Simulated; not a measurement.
BW (rock salt, space group No. 225) at seven volumes, PBEsol (plane waves, PAW), scaled uniformly. One row is withheld.

```tsv
V (Å³/atom)	P (GPa)
9.930	36.80
10.257	22.59
10.585	10.42
10.912	0.00
11.239	?
11.567	-16.58
11.894	-23.14
```

**Question.** Fit the shown pressures and predict the withheld one.

**Answer.** Third-order Birch–Murnaghan: P = (3/2)B₀(x^(7/2) − x^(5/2))[1 + (3/4)(B′ − 4)(x − 1)] with x = (V₀/V)^(2/3). Least squares on the six rows gives V₀ = 10.912 Å³/atom, B₀ = 320.9 GPa, B′ = 4.13. At V = 11.239, x = 0.9805 and P = -8.91 GPa. The run itself gave -8.93 GPa.

Space group Fm-3m (rock salt). The start of the workflow was typed in or built on a structure type; neither database checked (COD, Materials Project) lists it. COD files the formula under space group No. 141. Whether it is the stable phase at ambient conditions was not checked. The PBEsol relaxation kept the symmetry of its start; its stability against distortions is not shown here. The run is not spin-polarised. The volume moved by -19 % from the start of the relaxation. Scalar-relativistic: spin–orbit coupling is off unless named, which matters more the heavier the elements.

Potentials: the earlier of the program's two PAW sets. The files were generated under PBE; for other functionals the program regenerates the frozen cores, and for LDA and PBEsol the local potential too.
